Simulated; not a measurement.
# ZrPbO3: stationary points along a deformation path

The calculation used an electronic-structure code, DFT LDA, scalar-relativistic, plane waves, PAW. The runs took a 420 eV cutoff, a Γ-centred 8×8×8 mesh and Gaussian smearing (0.05 eV). Spin–orbit coupling is left out, which matters for the heavy elements here. No spin polarisation. Energies are free energies at this smearing, counted from the undisturbed cell; pressure is positive in compression.

The undisturbed cell (as given, not relaxed at this level; it stands at -5.5 GPa, and it needn't be the usual structure):

```xyz
5
Lattice="4.1340 0.0000 0.0000 0.0000 2.9450 2.9485 0.0000 -2.9450 2.9485" Properties=species:S:1:pos:R:3 pbc="T T T"
Zr    2.0670    0.0000    2.7657
Pb    0.0000    0.0000    0.0000
O     2.0670   -1.4136    4.2576
O     2.0670    1.4136    4.2576
O     0.0000    0.0000    2.8306
```

At fixed volume and fractional coordinates, lengths along (0.000, 0.000, 1.000) are scaled against those across it; ρ is that ratio over its starting value. V = 14.359 Å³/atom. Δσ is the stress along the axis less the mean stress across it (compression positive).

| ρ | ΔE (meV/atom) | Δσ (GPa) | space group |
| --- | --- | --- | --- |
| 0.800 | 205.7 | 31.55 | Amm2 |
| 0.850 | 108.0 | 22.54 | Amm2 |
| 0.920 | 27.7 | 11.47 | Amm2 |
| 0.960 | 6.1 | 5.47 | Amm2 |
| 1.000 | 0.0 | -0.52 | Amm2 |
| 1.050 | 12.5 | -8.13 | Amm2 |
| 1.100 | 45.9 | -16.01 | Amm2 |
| 1.200 | 171.5 | -32.82 | Amm2 |
| 1.300 | 370.5 | -50.70 | Amm2 |

Task: How does the stress give the slope of the energy, and where is the energy stationary?

Result: Along the path d ln(length) is 2/3 d ln ρ on the axis and −1/3 d ln ρ across it, so dE/d ln ρ = −(2/3) V Δσ: the energy falls with ρ where Δσ is positive. Δσ vanishes or changes sign between ρ = 0.960 and 1.000, a minimum (near 1.00 by linear interpolation). Pairs of stationary points between two samples would go unseen, and could change a minimum read from distant neighbours into a maximum.

Task: Integrate that slope from ρ = 1 to 1.200 by the trapezoid rule.

Result: With V/N in Å³ and 1 eV/Å³ = 160.2 GPa the slopes at ρ = 1.000, 1.050, 1.100, 1.200 are 31, 486, 956, 1961 meV/atom per unit of ln ρ. The steps add 12.6 + 33.5 + 126.9 = 173.0 meV/atom, against 171.5 from the energies; the trapezoid rule misses the curvature of the slope within each step.

The gap closes along the scan, which can put kinks into the curve.

Cost: 9 runs of about 3.3 core-minutes in all, on Arm Neoverse V1 (shared hosts).